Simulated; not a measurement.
The relaxed structure here is a generated cell of Ru: the first start was made by placing the elements on the sites of a structure type, and the end was not matched to a known phase here, so it may be hypothetical. Known forms of Ru include space group No. 194.

A relaxed structure of Ru. All values below come from r2SCAN (plane waves to 500 eV, PAW, scalar-relativistic).

```
CELL_PARAMETERS angstrom
      2.49190     0.00000     0.00000
      0.00000     2.49190     0.00000
      0.00000     0.00000     2.49190
ATOMIC_POSITIONS crystal
  Ru 0.00000 0.00000 0.00000
```

Task: Find the space group and the Wyckoff positions (tolerance 0.01 Å).

Result: Space group Pm-3m (No. 221); a = b = c = 2.4919 Å, α = β = γ = 90.00°

```
atom  site  symmetry       x       y       z
----  ----  --------  ------  ------  ------
Ru      1a      m-3m  0.0000  0.0000  0.0000
```

This is the simple cubic type.

Task: Give the shortest distances between elements (the closest pairs, up to four, under 3.6 Å).

Result: Ru–Ru 2.49 Å.

Volume per atom: 15.47 Å³
Band gap: zero (metallic)
Density of states at the Fermi level: about 1.3 states/eV/atom (0.05 eV Fermi–Dirac broadening, 19×19×19 k-mesh)

The run was not spin-polarised, so magnetism was not tested.

The run could not lose the symmetry of its start, so the end can be a saddle point.
